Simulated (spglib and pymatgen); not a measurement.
Space group P-6m2 (No. 187); a = 3.5624 Å, b = 3.5624 Å, c = 31.5633 Å, α = 90.00°, β = 90.00°, γ = 120.00°

```tsv
atom	site	symmetry	x	y	z
Te	2g	3m.	0.0000	0.0000	0.0568
Te	2h	3m.	0.3333	0.6667	0.2890
Te	2h	3m.	0.3333	0.6667	0.1756
Mo	2g	3m.	0.0000	0.0000	0.2323
Mo	1c	-6m2	0.3333	0.6667	0.0000
```

Question: Expand the sites to the full conventional cell.

Answer: 9 atoms, in fractional coordinates:

```json
[
 {"atom": "Te", "x": "0.0000", "y": "0.0000", "z": "0.0568"},
 {"atom": "Te", "x": "0.0000", "y": "0.0000", "z": "0.9432"},
 {"atom": "Te", "x": "0.3333", "y": "0.6667", "z": "0.2890"},
 {"atom": "Te", "x": "0.3333", "y": "0.6667", "z": "0.7110"},
 {"atom": "Te", "x": "0.3333", "y": "0.6667", "z": "0.1756"},
 {"atom": "Te", "x": "0.3333", "y": "0.6667", "z": "0.8244"},
 {"atom": "Mo", "x": "0.0000", "y": "0.0000", "z": "0.2323"},
 {"atom": "Mo", "x": "0.0000", "y": "0.0000", "z": "0.7677"},
 {"atom": "Mo", "x": "0.3333", "y": "0.6667", "z": "0.0000"}
]
```

Structure: Materials Project mp-1025576, relaxed with DFT. Worked out with spglib and pymatgen to 0.01 Å.
